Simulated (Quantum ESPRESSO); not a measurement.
**Kohn-Sham bands of ZrSi (Pnma)**

```
CELL_PARAMETERS angstrom
      7.00730     0.00000     0.00000
      0.00000     3.79274     0.00000
      0.00000     0.00000     5.31713
ATOMIC_POSITIONS crystal
  Zr 0.17523 0.25000 0.12456
  Zr 0.82477 0.75000 0.87544
  Zr 0.32477 0.75000 0.62456
  Zr 0.67523 0.25000 0.37544
  Si 0.04269 0.25000 0.63694
  Si 0.95731 0.75000 0.36306
  Si 0.45731 0.75000 0.13694
  Si 0.54269 0.25000 0.86306
```

Cell from Materials Project (mp-893), symmetrised, no further relaxation. COD (Crystallography Open Database) has the formula in 2 space groups, this one among them (matched by group alone). Level: PBEsol, no spin polarisation, no spin-orbit coupling; pw.x of Quantum ESPRESSO at 53 Ry with PseudoDojo potentials, 4×4×4 k-points, Wannier90. Density: 6×8×6 mesh, cold smearing 0.01 Ry.

### Question
List the Kohn-Sham levels between −8 and 3.0 eV relative to the Fermi level at the high-symmetry points, as a band run of pw.x on that density gives them (levels within 2 meV counted together).

### Answer
```csv
point,k (reciprocal lattice),levels (eV)
Γ,0.000 0.000 0.000,"-6.68, -6.03, -5.01, -3.78, -3.68, -3.57, -2.56, -2.24, -2.16, -1.89, -0.74, -0.46, -0.28, -0.25, 0.34, 0.60, 0.72, 1.04, 1.07, 1.71, 1.75, 2.17, 2.93"
X,0.500 0.000 0.000,"-6.47 (×2), -4.35 (×2), -3.00 (×2), -2.45 (×2), -2.24 (×2), -0.82 (×2), -0.53 (×2), 0.23 (×2), 0.96 (×2), 2.03 (×2), 2.10 (×2), 2.42 (×2)"
S,0.500 0.500 0.000,"-3.72 (×4), -2.82 (×4), -1.69 (×4), 2.65 (×4)"
Y,0.000 0.500 0.000,"-3.79 (×2), -3.78 (×2), -2.92 (×2), -2.54 (×2), -1.76 (×2), -1.35 (×2), 2.12 (×2), 2.39 (×2), 2.86 (×2)"
Z,0.000 0.000 0.500,"-6.51 (×2), -4.56 (×2), -3.29 (×2), -2.85 (×2), -1.71 (×2), -1.15 (×2), -0.07 (×2), 0.78 (×2), 0.91 (×2), 1.60 (×2), 1.98 (×2), 2.32 (×2), 2.95 (×2)"
U,0.500 0.000 0.500,"-7.01 (×2), -3.32 (×2), -3.20 (×2), -3.01 (×2), -2.44 (×2), -1.05 (×2), -0.67 (×2), 0.51 (×2), 1.18 (×2), 1.55 (×2), 2.18 (×2), 2.94 (×2)"
R,0.500 0.500 0.500,"-4.33 (×4), -2.50 (×4), -1.51 (×4), 1.65 (×4), 2.66 (×4)"
T,0.000 0.500 0.500,"-4.96 (×2), -3.89 (×2), -2.54 (×2), -2.44 (×2), -0.79 (×2), -0.58 (×2), -0.14 (×2), 0.67 (×2), 2.78 (×2)"
```
